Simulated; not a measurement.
Input file for the program:

Input:
```yaml
crystal:
  lattice:
    - [2.8071171804, 0.0, 0.0]
    - [0.0, 2.8071171804, 0.0]
    - [0.0, 0.0, 4.1554313358]
  atoms:
    - { symbol: Ta, position: [0.0, 0.0, 0.0] }
    - { symbol: Al, position: [0.5, 0.5, 0.5] }
kpoints:
  mp_grid: { grid: [11, 11, 7] }
  band_path:
    path:
      - [[0.0, 0.0, 0.0], [0.0, 0.5, 0.0], [0.5, 0.5, 0.0], [0.0, 0.0, 0.0], [0.0, 0.0, 0.5], [0.0, 0.5, 0.5], [0.5, 0.5, 0.5], [0.0, 0.0, 0.5]]  # Γ-X-M-Γ-Z-R-A-Z
      - [[0.0, 0.5, 0.0], [0.0, 0.5, 0.5]]  # X-R
      - [[0.5, 0.5, 0.0], [0.5, 0.5, 0.5]]  # M-A
    npoints: 8
basis: { xc_grid: 2 }
hamiltonian:
  xc: pbesol
  pseudopotentials: { paw: { folder: ./paw }, kind: paw_fr }
magnetization: { noncollinear: true, spin_orbit: true }
scf:
  n_extra_bands: 12
  convergence: { dr2_threshold: 0.0000000001 }
  occupations: { method: gaussian, width: 0.05 }
output: { eigenvalues: true }
```

Output (shortened):

```
Pseudopotential: Ta, paw, valence charge 13
Pseudopotential: Al, paw, valence charge 3
Functional definition: PBEsol
non-collinear run that drives no moment, with spin-orbit …
Crystal: 2 atoms, lattice volume = 32.744 Å³
Basis set: ecut = 420 eV, 665 PW (Γ), exchange–correlation on 40×40×60 points (8 copies of the dense FFT grid, shifted against one another)
Bands: 28, of which v1, the nominal top of the filled ones, is band 16 counted from 1 (15 counted from 0)
Symmetry: 16 space group operations + 16 with time reversal
k-points: 84 of 847
Projection manifold: j_resolved (fully-relativistic pseudo-atomic orbitals)
SCF iter   1: F=—  HF=-10354.777706 eV  |F-HF|=—  |Δ(HF+E_count)|=         —  Δρ=4.13e-2  dr2=5.36e-1  dr2_m=0.00e0 (ungated)  ethr=3.10e-3  |M|=0.00e0 ∫|m|=0.00e0 μB  |m|>n=0.0e0 m-floor=0.0e0 τ_xc=0.0e0  β_m=0.30  ⟨swp⟩=5.8  Hψ=7130  notcnv=0  defer=38
preconditioner: auto → none
SCF iter   2: F=—  HF=-10354.623644 eV  |F-HF|=—  |Δ(HF+E_count)|=   1.54e-1  Δρ=2.61e-2  dr2=1.86e-1  dr2_m=0.00e0 (ungated)  ethr=3.10e-3  |M|=0.00e0 ∫|m|=0.00e0 μB  |m|>n=0.0e0 m-floor=0.0e0 τ_xc=0.0e0  β_m=0.51  ⟨swp⟩=1.9  Hψ=1731  notcnv=0  defer=324
SCF iter   3: F=—  HF=-10354.540162 eV  |F-HF|=—  |Δ(HF+E_count)|=   8.35e-2  Δρ=4.51e-3  dr2=3.44e-3  dr2_m=0.00e0 (ungated)  ethr=1.16e-3  |M|=0.00e0 ∫|m|=0.00e0 μB  |m|>n=0.0e0 m-floor=0.0e0 τ_xc=0.0e0  β_m=0.66  ⟨swp⟩=2.9  Hψ=1786  notcnv=0  defer=474
SCF iter   4: F=—  HF=-10354.538613 eV  |F-HF|=—  |Δ(HF+E_count)|=   1.55e-3  Δρ=4.59e-4  dr2=1.40e-4  dr2_m=0.00e0 (ungated)  ethr=2.15e-5  |M|=0.00e0 ∫|m|=0.00e0 μB  |m|>n=0.0e0 m-floor=0.0e0 τ_xc=0.0e0  β_m=0.63  ⟨swp⟩=2.3  Hψ=1333  notcnv=0  defer=474
SCF iter   5: F=—  HF=-10354.538592 eV  |F-HF|=—  |Δ(HF+E_count)|=   2.11e-5  Δρ=2.69e-4  dr2=7.11e-5  dr2_m=0.00e0 (ungated)  ethr=8.74e-7  |M|=0.00e0 ∫|m|=0.00e0 μB  |m|>n=0.0e0 m-floor=0.0e0 τ_xc=0.0e0  β_m=0.49  ⟨swp⟩=2.2  Hψ=1336  notcnv=0  defer=474
SCF iter   6: F=—  HF=-10354.538575 eV  |F-HF|=—  |Δ(HF+E_count)|=   1.73e-5  Δρ=9.58e-5  dr2=7.65e-6  dr2_m=0.00e0 (ungated)  ethr=4.44e-7  |M|=0.00e0 ∫|m|=0.00e0 μB  |m|>n=0.0e0 m-floor=0.0e0 τ_xc=0.0e0  β_m=0.72  ⟨swp⟩=1.7  Hψ=1088  notcnv=0  defer=474
SCF iter   7: F=—  HF=-10354.538573 eV  |F-HF|=—  |Δ(HF+E_count)|=   1.59e-6  Δρ=1.68e-5  dr2=2.10e-7  dr2_m=0.00e0 (ungated)  ethr=4.78e-8  |M|=0.00e0 ∫|m|=0.00e0 μB  |m|>n=0.0e0 m-floor=0.0e0 τ_xc=0.0e0  β_m=0.77  ⟨swp⟩=2.1  Hψ=1197  notcnv=0  defer=474
SCF iter   8: F=—  HF=-10354.538574 eV  |F-HF|=—  |Δ(HF+E_count)|=   3.99e-7  Δρ=1.63e-6  dr2=2.00e-9  dr2_m=0.00e0 (ungated)  ethr=1.31e-9  |M|=0.00e0 ∫|m|=0.00e0 μB  |m|>n=0.0e0 m-floor=0.0e0 τ_xc=0.0e0  β_m=0.83  ⟨swp⟩=2.1  Hψ=1417  notcnv=0  defer=474
SCF iter   9: F=-10354.538574 eV  HF=-10354.538574 eV  |F-HF|=1.09e-11  |Δ(HF+E_count)|=  3.93e-10  Δρ=1.21e-7  dr2=5.29e-12  dr2_m=0.00e0 (ungated)  ethr=1.00e-12  |M|=0.00e0 ∫|m|=0.00e0 μB  |m|>n=0.0e0 m-floor=0.0e0 τ_xc=0.0e0  ⟨swp⟩=6.6  Hψ=5211  notcnv=0
SCF 1 converged in 9 iterations: F = -10354.538574 eV  dr2 = 5.29e-12
NSCF: frozen V_eff on 75 k-points
SCF converged after 9 iterations
Magnetization: |M| = 0.0000 μB,  M = (+0.0000, +0.0000, +0.0000) μB
Absolute magnetization: 0.0000 μB (∫|m|)
  site 0: m = (+0.0000, +0.0000, +0.0000) μB, |m| = 0.0000 μB  (R = 1.16 Å)
  site 1: m = (+0.0000, +0.0000, +0.0000) μB, |m| = 0.0000 μB  (R = 1.16 Å)
Free energy (F): -10354.538574 eV
Harris-Foulkes:  -10354.538574 eV  (|F-HF|=1.09e-11)
Internal energy: -10354.538171 eV  (E = F + TS)
E sigma→0 (E₀):  -10354.538372 eV
Entropy (-TS):   -0.000403 eV (-0.201 meV/atom)
Fermi energy:    14.354906 eV
--- Per-component energies (eV) ---
  E_band       = -140.152137
  E_kinetic    = 414.756466
  E_local      = -847.554928  (includes V_loc(G=0)·N_el)
  E_nonlocal   = 2.241057
  E_hartree    = 331.314896
  E_xc         = -355.230301
  E_vxc        = -261.799962  (∫ρ·V_xc dr)
  E_paw        = -8658.978182  (= ΣΔE_a)
  E_vpaw       = -110.424565  (= ΣTr[D̂ρ^β])
  E_aug_tail   = 0.000069  (compensation charges beyond the density's cutoff)
  E_ewald      = -1241.325297
  E_core_change = 0.238047  (= ΣΔE_core)
  E_smearing   = -0.000403  (= −TS)
  E_closure    = 0.000000  (closes the sum)
  Σ components = -10354.538574   (vs F -10354.538574, Δ=0.00e0)
  [band-id]    e_kinetic+e_local+e_nonlocal+2·e_hartree+e_vxc+e_vpaw+e_augmentation_tail = -140.152070   (vs E_band -140.152137, Δ=6.72e-5)
--- Band table (eV; the first three rows and the last of 84) ---
  k-point 0: bands = ["-53.1288", "-53.1288", "-25.8650", "-25.8650", "-17.2866", "-17.2866", "-16.7748", "-16.7748", "4.2007", "4.2007", "10.5563", "10.5563", "11.7961", "11.7961", "13.4864", "13.4864", "17.1055", "17.1055", "17.3931", "17.3931", "19.7955", …
  k-point 1: bands = ["-53.1287", "-53.1287", "-25.8657", "-25.8657", "-17.2911", "-17.2911", "-16.7746", "-16.7746", "4.4317", "4.4317", "10.0837", "10.0837", "11.8270", "11.8270", "13.5722", "13.5722", "16.9599", "16.9599", "17.2265", "17.2265", "19.7989", …
  k-point 2: bands = ["-53.1286", "-53.1286", "-25.8672", "-25.8672", "-17.3012", "-17.3012", "-16.7741", "-16.7741", "5.0982", "5.0982", "8.9370", "8.9370", "11.8985", "11.8985", "13.7847", "13.7847", "16.6742", "16.6742", "16.9069", "16.9069", "19.8102", …
  k-point 83: bands = ["-53.0025", "-53.0025", "-26.1658", "-26.1658", "-17.7567", "-17.7567", "-17.4472", "-17.4472", "9.9282", "9.9282", "10.6784", "10.6784", "10.9853", "10.9853", "15.5480", "15.5480", "15.8375", "15.8375", "17.3490", "17.3490", "18.0209", …
```

Cost: about 28 core-seconds (a rough figure) on shared cores.

Space group P4/mmm (L1₀ or tetragonal B2). The start of the workflow was typed in or built on a structure type; neither database checked (COD, Materials Project) lists it. Its standing as an ambient phase is unchecked. Symmetry was held in the PBEsol relaxation; of distortions, only those at the zone centre were tested. No spin polarisation was allowed.

Potentials: the earlier of the program's two PAW sets. The files were generated under PBE; for other functionals the program regenerates the frozen cores, and for LDA and PBEsol the local potential too.

The program is a plane-wave DFT code.
